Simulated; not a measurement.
## AuCu3-type ThSb₃

The computed numbers are results of PBE, scalar-relativistic (no spin polarisation) in a plane-wave PAW code at 420 eV, Γ-centred 8×8×8 mesh, 0.05 eV Gaussian smearing. The datasets are the program's generated set soft_2.

```yaml
crystal:
  lattice:
    - [4.78783, 0.00000, 0.00000]
    - [0.00000, 4.78783, 0.00000]
    - [0.00000, 0.00000, 4.78783]
  atoms:
    - { symbol: Th, position: [0.00000, 0.00000, 0.00000] }
    - { symbol: Sb, position: [0.00000, 0.50000, 0.50000] }
    - { symbol: Sb, position: [0.50000, 0.50000, 0.00000] }
    - { symbol: Sb, position: [0.50000, 0.00000, 0.50000] }
```

The cell came from substitution into a structure type; whether the compound takes it is for experiment to say.

The cell has space group Pm-3m (read at 0.01 Å). In it the stress is -0.01, -0.01, -0.01, 0.00, 0.00, 0.00 GPa and the largest force component 0.000 eV/Å. Each change below starts from this cell, without further relaxation. Stress is in GPa, positive in compression, in the order xx, yy, zz, yz, xz, xy; energies are counted from the cell above and are free energies with the smearing's entropy, which match forces and stress in a metal.

Question: What happens when atom 4 (Sb) is moved by 0.20 Å along z?

Answer: The energy changes by 85.6 meV per cell, and the force on it along the shift is -0.860 eV/Å (−F/u = 4.30 eV/Å²). Stress: 0.91, 0.19, 0.45, 0.00, 0.00, 0.00.
```tsv
atom	Fx (eV/Å)	Fy	Fz
Th1	0.000	0.000	0.420
Sb2	0.000	0.000	0.092
Sb3	0.000	0.000	0.348
Sb4	0.000	0.000	-0.860
```
In a harmonic crystal the energy would rise by −½F·u = ½ × 4.30 × 0.20² eV = 86.0 meV, which matches.

Question: One atom was moved along a Cartesian axis, and these forces appeared. Which atom, and about how far?
| atom | Fx (eV/Å) | Fy | Fz |
| --- | --- | --- | --- |
| Th1 | 0.000 | -0.013 | 0.000 |
| Sb2 | 0.000 | 0.140 | 0.000 |
| Sb3 | 0.000 | 0.140 | 0.000 |
| Sb4 | 0.000 | -0.267 | 0.000 |

Answer: Atom 4 (Sb) is moved by 0.08 Å along y; the energy changes by 10.7 meV per cell.

Question: What stress follows from an engineering strain of -1 % in yy, atoms carried along?

Answer: 0.78, 0.58, 0.78, 0.00, 0.00, 0.00 GPa; the energy changes by 1.9 meV per cell.
The stress across the strain changes more than along it (C12 over C11 with clamped atoms), which a stable cubic crystal can't show: the cell is unstable or the mesh too coarse.
The change of the stress over the strain gives a clamped-atom stiffness of about 59 GPa for this component, a secant value that lies under the elastic constant in tension and over it in compression, by several per cent for each per cent of strain.
In a harmonic crystal the energy would rise by V(½Cε² − σ₀ε), with σ₀ the stress of the unstrained cell, = 2.0 meV, close to the run's value; the rest has the sign of the anharmonic part, which a secant stiffness overstates.

Question: What stress follows from an engineering strain of 2 % in xz, atoms carried along?

Answer: 0.03, 0.00, 0.03, 0.00, -0.56, 0.00 GPa; the energy changes by 3.4 meV per cell.
The change of the stress over the strain gives a clamped-atom stiffness of about 28 GPa for this component.
In a harmonic crystal the energy would rise by V(½Cε² − σ₀ε), with σ₀ the stress of the unstrained cell, = 3.9 meV, close to the run's value; the rest is anharmonic or numerical.

Question: All atoms and the cell are disturbed at random:
```xyz
4
Lattice="4.7824 0.0258 0.0113 0.0258 4.8087 0.0111 0.0113 0.0111 4.7982" Properties=species:S:1:pos:R:3 pbc="T T T"
Th    0.0270    0.0663   -0.0679
Sb    0.0902    2.3276    2.4692
Sb    2.3207    2.3344   -0.0204
Sb    2.3816    0.1173    2.4397
```
Give the energy change, the stress and the forces.

Answer: 185.3 meV per cell; stress 0.78, 0.97, 0.91, -0.46, -0.11, -0.04 GPa.
| atom | Fx (eV/Å) | Fy | Fz |
| --- | --- | --- | --- |
| Th1 | -0.312 | -0.628 | 0.496 |
| Sb2 | -0.434 | 0.656 | -0.473 |
| Sb3 | 0.504 | 0.608 | 0.294 |
| Sb4 | 0.242 | -0.636 | -0.316 |

Question: All atoms and the cell are disturbed at random:
```xyz
4
Lattice="4.8678 -0.0244 -0.0280 -0.0244 4.8383 -0.0137 -0.0280 -0.0137 4.8428" Properties=species:S:1:pos:R:3 pbc="T T T"
Th   -0.0968   -0.0249    0.1196
Sb   -0.0104    2.5312    2.3333
Sb    2.5098    2.4250   -0.0511
Sb    2.4128   -0.1311    2.3993
```
Give the energy change, the stress and the forces.

Answer: 195.5 meV per cell; stress -1.46, -1.16, -1.31, -0.44, 0.08, 0.32 GPa.
```
atom  Fx (eV/Å)      Fy      Fz
 Th1      0.401   0.380  -0.541
 Sb2      0.075  -0.656   0.478
 Sb3     -0.459  -0.246  -0.057
 Sb4     -0.017   0.522   0.120
```

These numbers lack spin–orbit coupling. The cell is a metal with an odd number of electrons, and spin polarisation wasn't tried.

Time and hardware: 7 timed runs behind this (PBE single point; inputs of 4 atoms) took 27 s to 2.1 min of wall time each (median 60 s), on 2 threads (processor not recorded). The program was a development build.
